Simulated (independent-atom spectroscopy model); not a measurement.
**X-ray reflectivity of In₂O₃ / SiO₂**

Calculated: specular X-ray reflectivity by Parratt recursion with Névot-Croce roughness and Henke factors; no beam divergence or background; θ is the grazing angle of incidence, not 2θ. Photon energy 17479.3 eV; layers from the top.

```tsv
layer	density (g/cm³)	thickness (nm)	roughness of its top (nm)
In₂O₃	6.17	1.76	0.55
SiO₂	2.2	substrate	0.28
```

```csv
θ (°),log₁₀ R
0.1,-0.20
0.15,-1.30
0.2,-1.71
0.25,-2.00
0.3,-2.24
0.35,-2.45
0.4,-2.65
0.45,-2.84
0.5,-3.03
0.55,-3.23
0.6,-3.42
0.65,-3.63
0.7,-3.84
0.75,-4.07
0.8,-4.30
0.85,-4.56
0.9,-4.83
0.95,-5.11
1,-5.41
1.05,-5.69
1.1,-5.91
1.15,-6.03
1.2,-6.06
1.25,-6.07
1.3,-6.08
1.35,-6.11
1.4,-6.15
1.45,-6.21
1.5,-6.29
1.55,-6.38
1.6,-6.48
1.65,-6.58
1.7,-6.70
1.75,-6.81
1.8,-6.93
1.85,-7.05
1.9,-7.17
1.95,-7.28
2,-7.40
2.05,-7.51
2.1,-7.63
2.15,-7.74
2.2,-7.85
2.25,-7.96
2.3,-8.07
2.35,-8.18
2.4,-8.30
2.45,-8.41
2.5,-8.52
2.55,-8.64
2.6,-8.76
2.65,-8.88
2.7,-9.00
```

The reflectivity stays below one half from 0.15° on. Away from its ends the grid shows no minima deeper than 0.02 in log₁₀ R, and log₁₀ R is -9.0 at 2.7°.
